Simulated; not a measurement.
TiO₂:
Space group Pbcn (No. 60); a = 4.5461 Å, b = 5.5139 Å, c = 4.8946 Å, α = 90.00°, β = 90.00°, γ = 90.00°

```tsv
atom	site	symmetry	x	y	z
Ti	4c	.2.	0.0000	0.1758	0.7500
O	8d	1	0.2289	0.1182	0.4192
```

Relaxed at zero pressure with the unnamed program at the r²SCAN level (PAW).

Task: The volume is raised by 9 % and shape and atoms relax at that volume. What pressure results, and how do the axes share the change?

Result: -15.3 GPa; a 2.4 %, b 4.4 %, c 2.0 %; the energy rises by 49 meV/atom.

Task: The gap sampled on the k-mesh is 3.05 eV before. And after?

Result: 2.86 eV.

Task: Give the new structure.

Result: 
Space group Pbcn (No. 60); a = 4.6541 Å, b = 5.7569 Å, c = 4.9913 Å, α = 90.00°, β = 90.00°, γ = 90.00°

```json
[
 {"atom": "Ti", "site": "4c", "symmetry": ".2.", "x": "0.0000", "y": "0.1824", "z": "0.7500"},
 {"atom": "O", "site": "8d", "symmetry": "1", "x": "0.2288", "y": "0.1254", "z": "0.4193"}
]
```

The phase is kept; no other phase was compared at this pressure.

This is a known high-pressure phase of the composition, computed here at zero pressure and temperature. The cell was relaxed with r²SCAN under the symmetry of its start; of distortions, only those at the zone centre were tested. No spin polarisation was allowed.

Potentials: the earlier of the program's two PAW sets. The files were generated under PBE; for other functionals the program regenerates the frozen cores, and for LDA and PBEsol the local potential too.
